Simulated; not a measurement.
Here is the system:

CF₄:
```
CELL_PARAMETERS angstrom
      4.03207     2.02951     0.00000
     -4.03207     2.02951     0.00000
     -3.96928     0.00000     6.91909
ATOMIC_POSITIONS crystal
  F  0.88964 0.11417 0.60120
  F  0.11417 0.88964 0.89880
  F  0.11036 0.88583 0.39880
  F  0.88583 0.11036 0.10120
  C  0.18599 0.18599 0.25000
  C  0.81401 0.81401 0.75000
  F  0.26826 0.47848 0.29574
  F  0.47848 0.26826 0.20426
  F  0.73174 0.52152 0.70426
  F  0.52152 0.73174 0.79574
```

This is the LDA-relaxed structure. Tensor components refer to the Cartesian frame of this cell.

### Question
All from DFT-LDA with PAW potentials, unless another level is named. Predict the Born charges (a third of the trace).

### Answer
F -0.63, C +2.51 e.

### Question
Predict the static dielectric constant ε0 (ions relaxed, cell fixed).

### Answer
2.24 (xx), 2.23 (yy), 2.25 (zz).

Space group C2/c. The workflow started from an entry of the Crystallography Open Database (COD). The LDA relaxation kept the symmetry of its start; phonons on a q-mesh show no instability. The substance is a gas or liquid at ambient conditions. A crystal of weakly bound molecules computed without a dispersion correction: the cell and the soft elastic constants depend strongly on that.

Potentials: the later of the program's two PAW sets.
